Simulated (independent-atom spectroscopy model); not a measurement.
X-ray reflectivity of Ti / Sc / SiO₂

Calculated: specular X-ray reflectivity by Parratt recursion with Névot-Croce roughness and Henke factors; no beam divergence or background; θ is the grazing angle of incidence, not 2θ. Photon energy 17479.3 eV; layers from the top.

```csv
layer,density (g/cm³),thickness (nm),roughness of its top (nm)
Ti,3.89,31.5,0.13
Sc,2.62,25.4,0.65
SiO₂,2.2,substrate,0.25
```

(θ (°), log₁₀ R): (0.060, -0.01), (0.070, -0.01), (0.080, -0.01), (0.090, -0.02), (0.100, -0.02), (0.110, -0.03), (0.120, -0.07), (0.130, -0.21), (0.140, -1.11), (0.150, -0.96), (0.160, -1.01), (0.170, -1.31), (0.180, -1.89), (0.190, -1.75), (0.200, -1.54), (0.210, -1.70), (0.220, -2.05), (0.230, -2.31), (0.240, -2.35), (0.250, -2.13), (0.260, -2.07), (0.270, -2.30), (0.280, -2.71), (0.290, -2.75), (0.300, -2.64), (0.310, -2.56), (0.320, -2.53), (0.330, -2.68), (0.340, -3.08), (0.350, -3.15), (0.360, -2.92), (0.370, -2.88), (0.380, -2.93), (0.390, -3.01), (0.400, -3.26), (0.410, -3.51), (0.420, -3.26), (0.430, -3.12), (0.440, -3.19), (0.450, -3.34), (0.460, -3.47), (0.470, -3.65), (0.480, -3.63), (0.490, -3.41), (0.500, -3.37), (0.510, -3.54), (0.520, -3.74), (0.530, -3.79), (0.540, -3.82), (0.550, -3.75)

The reflectivity stays below one half from 0.14° on. Away from its ends the grid shows 8 minima deeper than 0.02 in log₁₀ R, and log₁₀ R is -3.7 at 0.55°. Above the critical angle this step would barely resolve the fastest fringes.
